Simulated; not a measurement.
La2S3O12:
```yaml
crystal:
  lattice:
    - [4.85164, 2.80109, 8.33203]
    - [-4.85164, 2.80109, 8.33203]
    - [0.00000, -5.60219, 8.33203]
  atoms:
    - { symbol: La, position: [0.35721, 0.35721, 0.35721] }
    - { symbol: La, position: [0.64279, 0.64279, 0.64279] }
    - { symbol: La, position: [0.14279, 0.14279, 0.14279] }
    - { symbol: La, position: [0.85721, 0.85721, 0.85721] }
    - { symbol: S, position: [0.53257, 0.96743, 0.25000] }
    - { symbol: S, position: [0.46743, 0.03257, 0.75000] }
    - { symbol: S, position: [0.25000, 0.53257, 0.96743] }
    - { symbol: S, position: [0.75000, 0.46743, 0.03257] }
    - { symbol: S, position: [0.96743, 0.25000, 0.53257] }
    - { symbol: S, position: [0.03257, 0.75000, 0.46743] }
    - { symbol: O, position: [0.50596, 0.11674, 0.27135] }
    - { symbol: O, position: [0.49404, 0.88326, 0.72865] }
    - { symbol: O, position: [0.27135, 0.50596, 0.11674] }
    - { symbol: O, position: [0.72865, 0.49404, 0.88326] }
    - { symbol: O, position: [0.11674, 0.27135, 0.50596] }
    - { symbol: O, position: [0.88326, 0.72865, 0.49404] }
    - { symbol: O, position: [0.22865, 0.38326, 0.99404] }
    - { symbol: O, position: [0.77135, 0.61674, 0.00596] }
    - { symbol: O, position: [0.38326, 0.99404, 0.22865] }
    - { symbol: O, position: [0.61674, 0.00596, 0.77135] }
    - { symbol: O, position: [0.99404, 0.22865, 0.38326] }
    - { symbol: O, position: [0.00596, 0.77135, 0.61674] }
    - { symbol: O, position: [0.44124, 0.18412, 0.59896] }
    - { symbol: O, position: [0.55876, 0.81588, 0.40104] }
    - { symbol: O, position: [0.59896, 0.44124, 0.18412] }
    - { symbol: O, position: [0.40104, 0.55876, 0.81588] }
    - { symbol: O, position: [0.18412, 0.59896, 0.44124] }
    - { symbol: O, position: [0.81588, 0.40104, 0.55876] }
    - { symbol: O, position: [0.90104, 0.31588, 0.05876] }
    - { symbol: O, position: [0.09896, 0.68412, 0.94124] }
    - { symbol: O, position: [0.31588, 0.05876, 0.90104] }
    - { symbol: O, position: [0.68412, 0.94124, 0.09896] }
    - { symbol: O, position: [0.05876, 0.90104, 0.31588] }
    - { symbol: O, position: [0.94124, 0.09896, 0.68412] }
```

This is the PBE-relaxed structure.

Question: All from PBE (plane waves, PAW), unless another level is named. Estimate the band gap.

Answer: 4.70 eV (smallest direct gap 4.71 eV).

Question: And the formation energy from the elements (no fitted shifts)?

Answer: -2.12 eV/atom.

Question: Give the valence-band maximum.

Answer: on the F–Γ line, 17 % of the way from F.

Question: Predict the conduction-band minimum.

Answer: at Γ.

Space group R-3c. The workflow started from a Materials Project entry (that database holds measured and hypothetical structures alike); the Crystallography Open Database copy checked does not list it. Whether it is the stable phase at ambient conditions was not checked. Symmetry was held in the PBE relaxation; whether a distortion lowers the energy is not shown. The references are the lowest solids computed at this level, not always the standard phases (solids in place of the gases). Scalar-relativistic: spin–orbit coupling is off unless named, which matters more the heavier the elements.

Potentials: the later of the program's two PAW sets.
